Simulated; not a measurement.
A starting guess for Ca:

```
CELL_PARAMETERS angstrom
      0.00000     2.79000     2.79000
      2.79000     0.00000     2.79000
      2.79000     2.79000     0.00000
ATOMIC_POSITIONS crystal
  Ca 0.00000 0.00000 0.00000
```

Task: What pressure does r²SCAN+D4 (plane waves, PAW) find here?

Result: -0.3 GPa.

Task: Cell and atoms are relaxed under the start's symmetry. What changes?

Result: The volume shrinks by 1.9 % and the energy changes by -1 meV/atom; space group Fm-3m. Structure at the end of this first relaxation, on a coarse k-mesh:
```
CELL_PARAMETERS angstrom
      0.00000     2.77195     2.77195
      2.77195     0.00000     2.77195
      2.77195     2.77195     0.00000
ATOMIC_POSITIONS crystal
  Ca 0.00000 0.00000 0.00000
```

The cell was relaxed with r²SCAN+D4 under the symmetry of its start. The pairwise dispersion correction was not fitted to metals.

Potentials: the earlier of the program's two PAW sets. The files were generated under PBE; for other functionals the program regenerates the frozen cores, and for LDA and PBEsol the local potential too.
